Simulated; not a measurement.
TiC$_{2}$ in space group P-3m1 (No. 164; Ti on 1a, C on 2d) at seven volumes, PBEsol in a plane-wave PAW code, shape and atoms relaxed at each. One row is withheld.

```json
[
 {"V (Å³/atom)": "7.317", "P (GPa)": "26.40"},
 {"V (Å³/atom)": "7.558", "P (GPa)": "16.36"},
 {"V (Å³/atom)": "7.799", "P (GPa)": "7.64"},
 {"V (Å³/atom)": "8.040", "P (GPa)": "0.00"},
 {"V (Å³/atom)": "8.282", "P (GPa)": "-6.64"},
 {"V (Å³/atom)": "8.523", "P (GPa)": "-12.33"},
 {"V (Å³/atom)": "8.764", "P (GPa)": "?"}
]
```

Question: Fit the shown pressures and predict the withheld one.

Answer: Third-order Birch–Murnaghan: P = (3/2)B₀(x^(7/2) − x^(5/2))[1 + (3/4)(B′ − 4)(x − 1)] with x = (V₀/V)^(2/3). Least squares on the six rows gives V₀ = 8.041 Å³/atom, B₀ = 235.9 GPa, B′ = 3.65. At V = 8.764, x = 0.9442 and P = -17.35 GPa. The run itself gave -17.11 GPa.

The start of the workflow was typed in or built on a structure type; neither database checked (COD, Materials Project) lists it. Whether it is the stable phase at ambient conditions was not checked. The PBEsol relaxation kept the symmetry of its start; its stability against distortions is not shown here. No spin polarisation was allowed. Its formation energy is positive at this level, so the cell may be metastable or incomplete.

Potentials: the earlier of the program's two PAW sets. The files were generated under PBE; for other functionals the program regenerates the frozen cores, and for LDA and PBEsol the local potential too.
